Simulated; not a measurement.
A starting guess for NbP:

```yaml
crystal:
  lattice:
    - [-1.61402, 1.61402, 5.46427]
    - [1.61402, -1.61402, 5.46427]
    - [1.61402, 1.61402, -5.46427]
  atoms:
    - { symbol: Nb, position: [0.50000, 0.50000, 0.00000] }
    - { symbol: Nb, position: [0.25000, 0.75000, 0.50000] }
    - { symbol: P, position: [0.91600, 0.91600, 0.00000] }
    - { symbol: P, position: [0.66600, 0.16600, 0.50000] }
```

### Question
What pressure and largest force component does PBE (plane waves, PAW) find here?

### Answer
28.4 GPa and 0.39 eV/Å.

### Question
Cell and atoms are relaxed under the start's symmetry. What changes?

### Answer
The volume grows by 12.5 % and the energy changes by -143 meV/atom; space group I4_1md. Structure at the end of this first relaxation, on a coarse k-mesh:
```yaml
crystal:
  lattice:
    - [-1.67268, 1.67268, 5.72168]
    - [1.67268, -1.67268, 5.72168]
    - [1.67268, 1.67268, -5.72168]
  atoms:
    - { symbol: Nb, position: [0.49934, 0.49934, 0.00000] }
    - { symbol: Nb, position: [0.24934, 0.74934, 0.50000] }
    - { symbol: P, position: [0.91666, 0.91666, 0.00000] }
    - { symbol: P, position: [0.66666, 0.16666, 0.50000] }
```

The cell was relaxed with PBE under the symmetry of its start. No spin polarisation was allowed.

Potentials: the later of the program's two PAW sets.
